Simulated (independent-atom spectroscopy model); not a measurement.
DySb: photoelectron survey

Material: DySb, density 8.105 g/cm³ (from a cell in the Crystallography Open Database). Peak areas are calculated for a homogeneous solid (computed cross sections, dipole angular factors, TPP-2M paths, tabulated binding energies of the elements, no chemical shifts). The TPP-2M gap parameter is set to 0, which shortens the paths if the solid is an insulator. At this photon energy non-dipole terms are ignored and TPP-2M is extrapolated. Listed are full shells bound by more than 14 eV, with kinetic energy above 150 eV and area above 1 % of the strongest (a doublet is listed only if both partners pass the cuts on binding and kinetic energy, and then whole if its stronger partner passes 1 %); Auger lines and the 2s levels of N, O and F are left out, and shallow levels are bands in real solids.

Conditions: photon energy 9251.7 eV, 54.7° between source and analyser.

| binding energy (eV) | assignment | relative intensity |
| --- | --- | --- |
| 26.3 | Dy 5p | 3.1 |
| 49.9 | Dy 5s | 1.6 |
| 95.6 | Sb 4p | 7.1 |
| 153.2 | Sb 4s | 4.1 |
| 153.6 | Dy 4d | 10.9 |
| 293.2 | Dy 4p3/2 | 14.7 |
| 333.5 | Dy 4p1/2 | 8.8 |
| 414.2 | Dy 4s | 9.4 |
| 528.2 | Sb 3d5/2 | 5.6 |
| 537.5 | Sb 3d3/2 | 4.1 |
| 766.4 | Sb 3p3/2 | 23.0 |
| 812.7 | Sb 3p1/2 | 13.3 |
| 940.0 | Sb 3s | 18.1 |
| 1292.0 | Dy 3d5/2 | 28.8 |
| 1333.0 | Dy 3d3/2 | 21.5 |
| 1676.0 | Dy 3p3/2 | 59.6 |
| 1842.0 | Dy 3p1/2 | 34.5 |
| 2047.0 | Dy 3s | 32.1 |
| 4132.0 | Sb 2p3/2 | 95.5 |
| 4380.0 | Sb 2p1/2 | 53.8 |
| 4698.0 | Sb 2s | 53.9 |
| 7790.0 | Dy 2p3/2 | 100.0 |
| 8581.0 | Dy 2p1/2 | 33.3 |
| 9046.0 | Dy 2s | 9.2 |

Q: How do the shares of the listed intensity compare with the atomic fractions?

A: Dy: 56.9 % of the intensity, 50.0 % of the atoms; Sb: 43.1 % of the intensity, 50.0 % of the atoms. Subshell cross sections and mean free paths differ from peak to peak.
